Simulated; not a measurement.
SiS$_{2}$:
```xyz
6
Lattice="-2.7711 4.8238 2.7614 2.7711 -4.8238 2.7614 2.7711 4.8238 -2.7614" Properties=species:S:1:pos:R:3 pbc="T T T"
S      1.6081     3.6909     2.7614
S      1.1630    -1.1329     2.7614
S      1.6081     5.9567     0.0000
S      1.1630     1.1329     0.0000
Si     0.0000     0.0000     4.1422
Si     0.0000     0.0000     1.3807
```

Relaxed with r²SCAN+D4. Special points in fractions of this cell's reciprocal vectors: Γ (0.000, 0.000, 0.000); X (0.500, -0.500, 0.500); F0 (0.333, -0.333, 0.667); Σ0 (-0.333, 0.333, 0.333); Λ0 (0.332, 0.332, -0.332); G0 (0.668, -0.332, 0.332); R (0.000, 0.500, 0.000); W (0.250, 0.250, 0.250); S (0.500, 0.000, 0.000); T (0.000, 0.000, 0.500).

**Question.** List the band energies nearest the valence-band maximum at these points for r²SCAN+D4 (plane waves, PAW).

**Answer.** In eV from the valence-band maximum; about four levels below and three above (degenerate sets whole), none deeper than 8.9 eV; points with the same levels are listed once.

| k | below | above |
|---|---|---|
| Γ | -1.71 -0.84 -0.78 -0.57 | 3.87 4.38 4.59 |
| X | -2.12 -2.03 -1.47 -0.29 | 3.22 4.30 4.58 |
| F0 | -2.02 -1.87 -0.98 -0.05 | 3.89 4.43 5.31 |
| Λ0 | -1.68 -1.02 -1.01 -0.88 | 3.30 4.15 4.77 |
| R | -1.04 -1.04 -0.66 -0.66 | 3.76 3.76 5.11 5.11 |
| W | -0.96 -0.96 -0.82 -0.82 | 3.86 3.86 4.97 4.97 |
| S | -1.30 -1.30 -0.77 -0.77 | 3.85 3.85 5.46 5.46 |
| T | -1.99 -1.38 -1.10 -0.05 | 4.46 5.08 5.34 5.35 |

Space group Ibam. The cell was relaxed with r²SCAN+D4 under the symmetry of its start.

Potentials: the later of the program's two PAW sets.
